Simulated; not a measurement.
Input and command of a calculation (plane waves; scalar-relativistic PAW potentials unless the input names others):

```yaml
crystal:
  lattice:
    - [3.8850824152, -3.8850824152, -5.4935770478]
    - [3.8850824152, 3.8850824152, 5.4935770478]
    - [-3.8850824152, -3.8850824152, 5.4935770478]
  atoms:
    - { symbol: Mg, position: [0.770469861, 0.6231998746, 1.3750884079] }
    - { symbol: Zn, position: [0.2528682032, 0.6411330496, 0.3863571995] }
    - { symbol: Zn, position: [0.2457912542, 0.122675132, 0.8775704471] }
    - { symbol: Zn, position: [0.7527931665, 0.1300069974, 0.3811694834] }
    - { symbol: Zn, position: [0.2528689843, 0.1125672612, 0.3716183948] }
    - { symbol: Zn, position: [0.7362393816, 0.1117356158, 0.8602356418] }
    - { symbol: Zn, position: [0.2451464391, 0.6235627153, 0.861695129] }
    - { symbol: Se, position: [0.4974029467, 0.7497363668, 0.2474546739] }
    - { symbol: Se, position: [-0.016150673, 0.7404123164, 0.7750811782] }
    - { symbol: Se, position: [0.0045728056, 0.2528808365, 0.2485476949] }
    - { symbol: Se, position: [0.5087805552, 0.2665583563, 0.7538254735] }
    - { symbol: S, position: [0.4963580893, 0.2401204001, 0.2469750853] }
    - { symbol: S, position: [-0.0003881169, 0.2498153339, 0.7509223267] }
    - { symbol: S, position: [0.0094336579, 0.7544590765, 0.2345481265] }
    - { symbol: S, position: [0.4938134453, 0.7494818683, 0.7472559381] }
basis:
  ecutwfc: 420
  xc_grid: 2
  ecutrho_ratio: 2
kpoints:
  mp_grid: { grid: [3, 3, 3], shift: [0.0, 0.0, 0.0] }
hamiltonian:
  xc: pbesol
scf:
  occupations: { method: gaussian, width: 0.02 }
  max_iter: 80
output:
  forces: true
  eigenvalues: true
```

```bash
dft run input.yaml --threads 4 --pin off --max-ram 8192MiB --backend cpu --events-out ev --progress --plain --runs-dir out
```

Abridged log:
```
Basis set: ecut = 420 eV, 6423 PW (Γ), exchange–correlation on 96×96×96 points (8 copies of the dense FFT grid, shifted against one another)
Bands: 102, of which v1, the nominal top of the filled ones, is band 85 counted from 1 (84 counted from 0)
Symmetry: 1 space group operations
k-points: 14 of 27 (time reversal used)
SCF iter   1: F=—  HF=-46843.289144 eV  |F-HF|=—  |Δ(HF+E_count)|=         —  Δρ=5.26e-3  dr2=1.31e-1  ethr=1.77e-3  ⟨swp⟩=6.0  Hψ=5626  notcnv=0  defer=28
SCF iter   2: F=—  HF=-46843.272990 eV  |F-HF|=—  |Δ(HF+E_count)|=   1.62e-2  Δρ=4.51e-3  dr2=5.27e-2  ethr=7.72e-5  ⟨swp⟩=2.2  Hψ=2598  notcnv=0  defer=149
SCF iter   3: F=—  HF=-46843.258057 eV  |F-HF|=—  |Δ(HF+E_count)|=   1.49e-2  Δρ=1.98e-3  dr2=2.37e-2  ethr=3.10e-5  ⟨swp⟩=2.1  Hψ=2125  notcnv=0  defer=149
SCF iter   4: F=—  HF=-46843.254688 eV  |F-HF|=—  |Δ(HF+E_count)|=   3.37e-3  Δρ=1.12e-3  dr2=1.21e-2  ethr=1.40e-5  ⟨swp⟩=2.0  Hψ=2107  notcnv=0  defer=149
SCF iter   5: F=—  HF=-46843.253132 eV  |F-HF|=—  |Δ(HF+E_count)|=   1.56e-3  Δρ=6.73e-4  dr2=3.97e-3  ethr=7.15e-6  ⟨swp⟩=2.0  Hψ=1479  notcnv=0  defer=149
SCF iter   6: F=—  HF=-46843.252580 eV  |F-HF|=—  |Δ(HF+E_count)|=   5.52e-4  Δρ=3.81e-4  dr2=1.36e-3  ethr=2.33e-6  ⟨swp⟩=2.0  Hψ=1991  notcnv=0  defer=149
SCF iter   7: F=—  HF=-46843.252468 eV  |F-HF|=—  |Δ(HF+E_count)|=   1.12e-4  Δρ=2.52e-4  dr2=4.72e-4  ethr=8.00e-7  ⟨swp⟩=2.0  Hψ=1704  notcnv=0  defer=149
SCF iter   8: F=—  HF=-46843.252416 eV  |F-HF|=—  |Δ(HF+E_count)|=   5.24e-5  Δρ=1.51e-4  dr2=2.18e-4  ethr=2.77e-7  ⟨swp⟩=2.0  Hψ=1699  notcnv=0  defer=149
SCF iter   9: F=—  HF=-46843.252395 eV  |F-HF|=—  |Δ(HF+E_count)|=   2.13e-5  Δρ=7.09e-5  dr2=5.22e-5  ethr=1.28e-7  ⟨swp⟩=1.7  Hψ=1337  notcnv=0  defer=149
SCF iter  10: F=—  HF=-46843.252354 eV  |F-HF|=—  |Δ(HF+E_count)|=   4.01e-5  Δρ=3.38e-5  dr2=8.60e-6  ethr=3.07e-8  ⟨swp⟩=2.6  Hψ=2067  notcnv=0  defer=149
SCF iter  11: F=—  HF=-46843.252354 eV  |F-HF|=—  |Δ(HF+E_count)|=   7.19e-7  Δρ=2.14e-5  dr2=2.52e-6  ethr=5.06e-9  ⟨swp⟩=2.0  Hψ=2037  notcnv=0  defer=149
SCF iter  12: F=—  HF=-46843.252353 eV  |F-HF|=—  |Δ(HF+E_count)|=   3.11e-7  Δρ=8.53e-6  dr2=6.58e-7  ethr=1.48e-9  ⟨swp⟩=2.0  Hψ=1699  notcnv=0  defer=149
SCF iter  13: F=—  HF=-46843.252353 eV  |F-HF|=—  |Δ(HF+E_count)|=   2.88e-8  Δρ=5.46e-6  dr2=2.81e-7  ethr=3.87e-10  ⟨swp⟩=1.0  Hψ=1279  notcnv=0  defer=149
SCF iter  14: F=—  HF=-46843.252353 eV  |F-HF|=—  |Δ(HF+E_count)|=   1.55e-8  Δρ=3.75e-6  dr2=1.17e-7  ethr=1.65e-10  ⟨swp⟩=1.1  Hψ=1334  notcnv=0  defer=149
SCF iter  15: F=-46843.252353 eV  HF=-46843.252353 eV  |F-HF|=4.47e-8  |Δ(HF+E_count)|=   7.89e-9  Δρ=2.58e-6  dr2=4.67e-8  ethr=5.88e-11  ⟨swp⟩=10.7  Hψ=6048  notcnv=0
SCF 1 converged in 15 iterations: F = -46843.252353 eV  dr2 = 4.67e-8
SCF converged after 15 iterations
Free energy (F): -46843.252353 eV
Harris-Foulkes:  -46843.252353 eV  (|F-HF|=4.47e-8)
Internal energy: -46843.248154 eV  (E = F + TS)
E sigma→0 (E₀):  -46843.250254 eV
Entropy (-TS):   -0.004200 eV (-0.280 meV/atom)
Fermi energy:    5.515732 eV
--- Forces (eV/Å), atoms counted from 1 ---
  atom   1  Mg     0.00417706    -0.01651861     0.01232920
  atom   2  Zn     0.01075073    -0.00131063    -0.00191584
  atom   3  Zn    -0.00088823    -0.00338528     0.00196095
  atom   4  Zn     0.00143345     0.00425024    -0.00257807
  atom   5  Zn     0.00169690    -0.00931058    -0.00198685
  atom   6  Zn     0.00771565    -0.00774776    -0.00246366
  atom   7  Zn    -0.00120177     0.00873102     0.00241331
  atom   8  Se    -0.00155463    -0.01355683     0.00291204
  atom   9  Se    -0.00029130     0.01046085    -0.01005788
  atom  10  Se    -0.00278756    -0.00093242    -0.00096281
  atom  11  Se     0.00062095     0.00901240     0.00175806
  atom  12  S      0.00414711     0.00390789     0.00674031
  atom  13  S     -0.00381410    -0.00238152    -0.00108057
  atom  14  S     -0.01404447     0.01821588    -0.00077486
  atom  15  S     -0.00599574     0.00053539    -0.00625156
```

Q: Find the fault.

A: The fault is a density cutoff too low for products of the waves, which reach up to 4 times the waves' cutoff (basis.ecutrho_ratio: not typed → 2, the first being the value of the sound run). Setting it back cures it. The log, from which this was withheld above, says: «Warning: basis.ecutrho_ratio = 2 (ecutrho = 840 eV) is below the records' recommended 1680 eV» «settings of this run that can trade accuracy for cost: basis.ecutrho_ratio < 4. Do not mix this run's numbers with those of runs without the same settings; the input reference describes each key» The run converged all the same, with an energy at zero smearing 6.51 meV/atom below the reference's, largest force 0.023 eV/Å, no gap on the mesh, so convergence alone doesn't show that an input is right. A reference run on usual settings, whose relaxation ended at this geometry, converged, and the end of its own relaxation has largest force 0.023 eV/Å, no gap on the mesh.

Time: 12 s on 4 threads of Intel(R) Xeon(R) Platinum 8488C (Sapphire Rapids), with other jobs on the host, peak memory 1.2 GiB.